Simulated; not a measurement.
A starting guess for Ta₂C:

```yaml
crystal:
  lattice:
    - [4.20396, 0.00000, 0.00000]
    - [0.00000, 4.20396, 0.00000]
    - [0.00000, 0.00000, 6.41459]
  atoms:
    - { symbol: Ta, position: [0.00000, 0.00000, 0.00000] }
    - { symbol: Ta, position: [0.50000, 0.50000, 0.00000] }
    - { symbol: Ta, position: [0.50000, 0.00000, 0.27000] }
    - { symbol: Ta, position: [0.00000, 0.50000, 0.73000] }
    - { symbol: C, position: [0.50000, 0.00000, 0.70000] }
    - { symbol: C, position: [0.00000, 0.50000, 0.30000] }
```

What pressure and largest force component does PBE (plane waves, PAW) find here?

-14.6 GPa and 4.79 eV/Å.

Cell and atoms are relaxed under the start's symmetry. What changes?

The volume shrinks by 28.4 % and the energy changes by -1370 meV/atom; space group P4/nmm. Structure at the end of this first relaxation, on a coarse k-mesh:
```yaml
crystal:
  lattice:
    - [3.52884, 0.00000, 0.00000]
    - [0.00000, 3.52884, 0.00000]
    - [0.00000, 0.00000, 6.51541]
  atoms:
    - { symbol: Ta, position: [0.00000, 0.00000, 0.00000] }
    - { symbol: Ta, position: [0.50000, 0.50000, 0.00000] }
    - { symbol: Ta, position: [0.50000, 0.00000, 0.36794] }
    - { symbol: Ta, position: [0.00000, 0.50000, 0.63206] }
    - { symbol: C, position: [0.50000, 0.00000, 0.72557] }
    - { symbol: C, position: [0.00000, 0.50000, 0.27443] }
```

A made-up cell: these elements were put on the sites of a structure type; neither database checked (COD, Materials Project) lists it. COD files the formula under space group No. 164, so this cell is another polymorph or a model. Whether it is the stable phase at ambient conditions was not checked. Symmetry was held in the PBE relaxation; its stability against distortions is not shown here. No spin polarisation was allowed. Scalar-relativistic: spin–orbit coupling is off unless named, which matters more the heavier the elements.

Potentials: the earlier of the program's two PAW sets.
